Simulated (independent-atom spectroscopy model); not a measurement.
**X-ray reflectivity of Ir / Si**

Simulated: specular X-ray reflectivity by Parratt recursion with Névot-Croce roughness and Henke factors; no beam divergence or background; θ is the grazing angle of incidence, not 2θ. Photon energy 10000 eV; layers from the top.

| layer | density (g/cm³) | thickness (nm) | roughness of its top (nm) |
| --- | --- | --- | --- |
| Ir | 20 | 7.23 | 0.17 |
| Si | 2.33 | substrate | 0.37 |

```csv
θ (°),log₁₀ R
0.1,-0.01
0.15,-0.02
0.2,-0.03
0.25,-0.05
0.3,-0.08
0.35,-0.12
0.4,-0.18
0.45,-0.30
0.5,-0.50
0.55,-0.84
0.6,-1.43
0.65,-2.45
0.7,-2.26
0.75,-1.84
0.8,-1.72
0.85,-1.76
0.9,-1.91
0.95,-2.17
1,-2.59
1.05,-3.27
1.1,-3.50
1.15,-2.98
1.2,-2.73
1.25,-2.63
1.3,-2.65
1.35,-2.77
1.4,-2.98
1.45,-3.31
1.5,-3.79
1.55,-4.08
1.6,-3.75
1.65,-3.48
1.7,-3.35
1.75,-3.33
1.8,-3.39
1.85,-3.53
1.9,-3.76
1.95,-4.08
2,-4.38
2.05,-4.35
```

The reflectivity stays below one half from 0.5° on. Away from its ends the grid shows 4 minima deeper than 0.02 in log₁₀ R, and log₁₀ R is -4.4 at 2.05°.
